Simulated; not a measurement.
Relaxed candidate structures of Fe:

**A**
```xyz
2
Lattice="-2.2263 2.2263 1.1973 2.2263 -2.2263 1.1973 2.2263 2.2263 -1.1973" Properties=species:S:1:pos:R:3 pbc="T T T"
Fe     0.0000     2.2263     0.5987
Fe     0.0000     0.0000     0.0000
```
Spin order: ferromagnetic.

**B**
```xyz
4
Lattice="3.8726 0.0000 0.0000 0.0000 2.4152 0.0000 0.0000 0.0000 4.2517" Properties=species:S:1:pos:R:3 pbc="T T T"
Fe     2.9044     0.0000     1.4292
Fe     2.9044     1.2076     3.5550
Fe     0.9681     1.2076     0.6967
Fe     0.9681     0.0000     2.8226
```
Spin order: antiferromagnetic.

**C**
```cif
data_Fe
_chemical_formula_sum 'Fe1'
_space_group_name_H-M_alt 'P 1'
_space_group_IT_number 1
_cell_length_a 2.41361
_cell_length_b 2.41361
_cell_length_c 2.41361
_cell_angle_alpha 109.471
_cell_angle_beta 109.471
_cell_angle_gamma 109.471
loop_
_space_group_symop_operation_xyz
  'x, y, z'
loop_
_atom_site_label
_atom_site_type_symbol
_atom_site_fract_x
_atom_site_fract_y
_atom_site_fract_z
_atom_site_occupancy
Fe1 Fe 0.00000 0.00000 0.00000 1
```
Spin order: ferromagnetic.

**D**
```xyz
2
Lattice="0.0000 2.4024 2.4024 2.4024 0.0000 2.4024 2.4024 2.4024 0.0000" Properties=species:S:1:pos:R:3 pbc="T T T"
Fe     1.2012     1.2012     1.2012
Fe     0.0000     0.0000     0.0000
```
Spin order: non-magnetic.

**E**
```xyz
2
Lattice="2.3936 0.0000 0.0000 0.0000 2.3936 0.0000 0.0000 0.0000 3.5494" Properties=species:S:1:pos:R:3 pbc="T T T"
Fe     0.0000     0.0000     0.0000
Fe     1.1968     1.1968     1.7747
```
Spin order: antiferromagnetic.

**Question.** Order them by energy per atom (lowest first) at the level PBEsol (plane waves to 420 eV, PAW, scalar-relativistic).

**Answer.** B (reference, the lowest among the structures calculated here), C (+0.04 eV/atom), E (+0.07 eV/atom), A (+0.63 eV/atom), D (+1.33 eV/atom)

Each run could gain symmetry but not lose that of its start, so entries can be saddle points. From databases, or of a type measured for this composition: Cmcm (nearly P6₃/mmc), oS4, antiferromagnetic in a cell of 4 atoms; Im-3m, cI2, bcc (W type), ferromagnetic; E started as bcc iron with antiparallel moments and relaxed to a tetragonal cell close to fcc; A (β-tin type) and D (diamond type) are hypothetical. Real iron is bcc and ferromagnetic at ambient conditions, so PBEsol wrongly puts B below C. Each structure is listed in the lowest spin state found for it. Energies are at zero temperature and pressure, without zero-point motion. Spin states reached: ferromagnetic, antiferromagnetic, non-magnetic; non-magnetic ones ran without spin or lost their moments; spin orders were not searched systematically.
